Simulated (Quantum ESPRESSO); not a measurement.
Field gradients of BeBr₂ from a PBE PAW density (pw.x of a modified build of Quantum ESPRESSO, JTH datasets) with the all-electron reconstruction of Petrilli and co-workers, 20 Ha, k-mesh 6×6×6 through Γ:

```yaml
crystal:
  lattice:
    - [-2.86657, 5.29006, 2.77871]
    - [2.86657, -5.29006, 2.77871]
    - [2.86657, 5.29006, -2.77871]
  atoms:
    - { symbol: Be, position: [0.25000, 0.25000, 0.00000] }
    - { symbol: Be, position: [0.75000, 0.75000, 0.00000] }
    - { symbol: Br, position: [0.11339, 0.20952, 0.32291] }
    - { symbol: Br, position: [0.88661, 0.79048, 0.67709] }
    - { symbol: Br, position: [0.38661, 0.70952, 0.09613] }
    - { symbol: Br, position: [0.61339, 0.29048, 0.90387] }
```
The geometry is a computed Materials Project entry, not a measured one. It is BeBr2 in Ibam; whether this form has been observed was not checked. Stability against distortions was not tested.

Vzz is the sum of three terms, each taken along its main axis: the smooth valence density, the ions (nucleus and frozen core) with the augmentation charges of all other spheres, and the all-electron minus smooth density in the atom's own sphere. The split hangs on the datasets.  Cores are frozen. Against all-electron runs on small test molecules, this scheme's |Vzz| missed by −5 % on Br.

```json
[
 {"site": "Br (atoms 3, 4, 5, 6)", "smooth valence density": "0.041", "ions and other spheres": "-0.102", "own sphere": "___", "Vzz (a.u.)": "___"}
]
```

Question: Some entries are withheld; supply them.

Answer: 
- Br (atoms 3, 4, 5, 6), own sphere: -2.313
- Br (atoms 3, 4, 5, 6), Vzz (a.u.): -2.373
